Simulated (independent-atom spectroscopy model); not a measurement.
# Microprobe k-ratios of LuSnPt

Material: LuSnPt, density 13.042 g/cm³ (from a DFT-relaxed cell). k-ratios are calculated against notional pure-element standards by Monte Carlo with 8000 tracks; absorption is included, secondary fluorescence is not, and H to Be give no line.

Beam 20 keV at normal incidence, take-off angle 40°.

```tsv
line	mass share (%)	k-ratio	k / mass fraction	escaping fraction	mean depth (nm)
Lu Lα	35.8	0.348	0.97	0.93	170
Sn Lα	24.3	0.194	0.80	0.64	210
Pt Mα	39.9	0.268	0.67	0.46	220
```

Run: 0.77 s of CPU time on 1 thread of Intel(R) Xeon(R) Processor @ 2.60GHz (shared host), peak memory 0.87 GiB. The time includes the standards where they had not yet been cached.
